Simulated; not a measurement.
### Question
CdTe (wurtzite, space group No. 186) is relaxed with plane-wave PAW PBEsol. What lattice parameters of the conventional cell result?

### Answer
a = 4.583 Å, c = 7.515 Å.

### Question
Is it a metal or does it have a gap at this level?

### Answer
A gap of 0.69 eV, direct.

Space group P6_3mc (wurtzite). The first step of the workflow began from a Materials Project structure, measured or hypothetical; the Crystallography Open Database copy checked does not list it. It is not the phase usual at ambient conditions (space group No. 216). The cell was relaxed with PBEsol under the symmetry of its start; its stability against distortions is not shown here. Spin–orbit coupling is left out wherever it is not named.

Potentials: the later of the program's two PAW sets.
